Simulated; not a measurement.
Ni3Pt:
```cif
data_Ni3Pt
_chemical_formula_sum 'Ni3 Pt1'
_space_group_name_H-M_alt 'P 1'
_space_group_IT_number 1
_cell_length_a 3.62324
_cell_length_b 3.62324
_cell_length_c 3.62324
_cell_angle_alpha 90.000
_cell_angle_beta 90.000
_cell_angle_gamma 90.000
loop_
_space_group_symop_operation_xyz
  'x, y, z'
loop_
_atom_site_label
_atom_site_type_symbol
_atom_site_fract_x
_atom_site_fract_y
_atom_site_fract_z
_atom_site_occupancy
Ni1 Ni 0.50000 0.00000 0.50000 1
Ni2 Ni 0.00000 0.50000 0.50000 1
Ni3 Ni 0.50000 0.50000 0.00000 1
Pt1 Pt 0.00000 0.00000 0.00000 1
```
The run started spin-polarised and ended ferromagnetic.

Relaxed with r²SCAN.

**Question.** Which orbitals make up the states near the Fermi level in DFT-r²SCAN with PAW potentials?

**Answer.** Within 0.5 eV of the Fermi level: Ni 3d 79 %, Pt 5d 12 %, Ni 4s 5 %. Projections are on Löwdin-orthogonalised atomic valence shells; empty p or d shells of many metals are not among them.

**Question.** Tabulate the density of states.

**Answer.** States/eV per cell of 4 atoms, in 0.25 eV bins, energy from the Fermi level.

```
E (eV)  total  Ni 3d  Pt 5d  Ni 4s
------  -----  -----  -----  -----
-7.85    0.52   0.02   0.03   0.29
-7.60    0.65   0.03   0.05   0.33
-7.35    0.67   0.04   0.06   0.32
-7.10    0.67   0.05   0.08   0.31
-6.85    0.68   0.07   0.10   0.29
-6.60    0.75   0.10   0.15   0.29
-6.35    1.68   0.34   0.63   0.54
-6.10    3.42   0.71   1.48   1.07
-5.85    4.77   1.15   2.29   0.96
-5.60    4.00   1.23   2.06   0.48
-5.35    3.59   1.34   1.90   0.24
-5.10    4.13   1.56   2.22   0.20
-4.85    4.83   1.85   2.47   0.21
-4.60    6.32   2.30   3.50   0.26
-4.35    5.54   2.21   2.82   0.23
-4.10    4.14   1.84   1.86   0.19
-3.85    2.92   1.58   1.02   0.17
-3.60    5.44   4.19   0.86   0.18
-3.35    5.81   4.45   0.91   0.23
-3.10    5.88   4.70   0.75   0.24
-2.85    8.07   6.97   0.66   0.19
-2.60    6.87   5.62   0.77   0.21
-2.35    7.20   5.94   0.72   0.25
-2.10   10.10   8.64   0.87   0.24
-1.85   10.49   8.88   1.07   0.21
-1.60    9.40   7.85   1.09   0.17
-1.35   10.50   9.03   1.13   0.13
-1.10    8.93   7.12   1.48   0.14
-0.85    7.45   5.73   1.43   0.14
-0.60    4.52   3.51   0.73   0.15
-0.35    3.76   2.99   0.50   0.16
-0.10    4.54   3.69   0.49   0.21
0.15     5.20   4.21   0.54   0.28
0.40     4.31   3.24   0.65   0.27
0.65     2.08   1.29   0.38   0.24
0.90     1.65   0.90   0.29   0.25
1.15     1.22   0.55   0.12   0.29
1.40     0.96   0.34   0.10   0.24
1.65     0.90   0.25   0.10   0.22
1.90     0.87   0.21   0.10   0.20
2.15     0.99   0.24   0.12   0.21
2.40     1.09   0.24   0.12   0.24
2.65     1.14   0.23   0.12   0.26
2.90     1.08   0.20   0.10   0.25
3.15     1.00   0.17   0.08   0.24
3.40     0.95   0.14   0.07   0.22
3.65     0.90   0.12   0.06   0.21
3.90     0.85   0.11   0.05   0.19
4.15     0.81   0.09   0.04   0.17
4.40     0.77   0.08   0.03   0.15
4.65     0.74   0.07   0.03   0.14
```

Space group Pm-3m (Cu3Au type). The workflow started from a Materials Project entry (that database holds measured and hypothetical structures alike); the Crystallography Open Database copy checked does not list it. With Ni and Pt taken as one species the cell has the higher symmetry Fm-3m, so it may be an ordered model of a mixed-site phase. Whether it is the stable phase at ambient conditions was not checked. The r²SCAN relaxation kept the symmetry of its start; its stability against distortions is not shown here. Spin order of the final state: ferromagnetic, chosen from 4 collinear starts compared on coarse meshes (ties went to the first, and starts can fall back to one state), not a proven ground state. Other orbital occupations within this spin state were not tried. For itinerant 3d metals, meta-GGAs of the SCAN family and hybrids are commonly reported to give too large moments. Spin–orbit coupling is left out wherever it is not named.

Potentials: the later of the program's two PAW sets.
